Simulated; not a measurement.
Zr3N4:
```yaml
crystal:
  lattice:
    - [-3.38812, 3.38812, 3.38812]
    - [3.38812, -3.38812, 3.38812]
    - [3.38812, 3.38812, -3.38812]
  atoms:
    - { symbol: N, position: [0.12949, 0.12949, 0.12949] }
    - { symbol: N, position: [0.87051, 0.50000, 0.00000] }
    - { symbol: N, position: [0.50000, 0.00000, 0.37051] }
    - { symbol: N, position: [0.00000, 0.87051, 0.50000] }
    - { symbol: N, position: [0.37051, 0.50000, 0.00000] }
    - { symbol: N, position: [0.62949, 0.62949, 0.62949] }
    - { symbol: N, position: [0.00000, 0.37051, 0.50000] }
    - { symbol: N, position: [0.50000, 0.00000, 0.87051] }
    - { symbol: Zr, position: [0.25000, 0.62500, 0.37500] }
    - { symbol: Zr, position: [0.37500, 0.25000, 0.62500] }
    - { symbol: Zr, position: [0.75000, 0.87500, 0.12500] }
    - { symbol: Zr, position: [0.12500, 0.75000, 0.87500] }
    - { symbol: Zr, position: [0.62500, 0.37500, 0.25000] }
    - { symbol: Zr, position: [0.87500, 0.12500, 0.75000] }
```

Relaxed with r²SCAN.

**Question.** Give the Bader charges and basin volumes of the independent atoms, plane-wave PAW r²SCAN.

**Answer.** 

| atom | Bader charge (e) | Bader volume (Å³) |
|---|---|---|
| N1 | -1.73 | 11.8 |
| Zr9 | +2.31 | 10.3 |

Space group I-43d. Symmetry was held in the r²SCAN relaxation. The run is not spin-polarised.

Potentials: the later of the program's two PAW sets.
